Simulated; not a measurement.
Hf3N4 (I-43d), relaxed with LDA (plane waves, PAW): a = b = c = 6.5966 Å, α = β = γ = 90.00°.

| Item | Result |
|---|---|
| gap (eV) | 1.01 |
| ΔH_f (eV/atom) | -1.91 |
| B₀ by P(V) fit (GPa) | 264 |

Q: The same phase is relaxed and computed with PBEsol in the same code. What are the cell and these values now?

A: a = b = c = 6.651 Å, α = β = γ = 90.00°.

- gap (eV): 1.02
- ΔH_f (eV/atom): -1.71
- B₀ by P(V) fit (GPa): 240

All cells were relaxed under the symmetry of their starts (and spin orders); stability against distortions was not tested throughout. Rows with no word on spin ran without spin polarisation. Spin–orbit coupling is left out wherever it is not named.

Potentials: the later of the program's two PAW sets.

The program is a plane-wave DFT code.

Formation energies count from the lowest solids of the elements computed at the same level, not from gases.
